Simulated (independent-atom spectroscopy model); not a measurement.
## Microprobe k-ratios of ReP₃

Material: ReP₃, density 7.478 g/cm³ (from a DFT-relaxed cell). k-ratios are calculated against notional pure-element standards by Monte Carlo with 8000 tracks; absorption is included, secondary fluorescence is not, and H to Be give no line.

Beam 15 keV at normal incidence, take-off angle 40°.

| line | mass share (%) | k-ratio | k / mass fraction | escaping fraction | mean depth (nm) |
| --- | --- | --- | --- | --- | --- |
| Re Mα | 66.7 | 0.634 | 0.95 | 0.78 | 240 |
| P Kα | 33.3 | 0.235 | 0.71 | 0.54 | 240 |

Run: 0.64 s of CPU time on 1 thread of Intel(R) Xeon(R) Processor @ 2.60GHz (shared host), peak memory 0.87 GiB. The time includes the standards where they had not yet been cached.
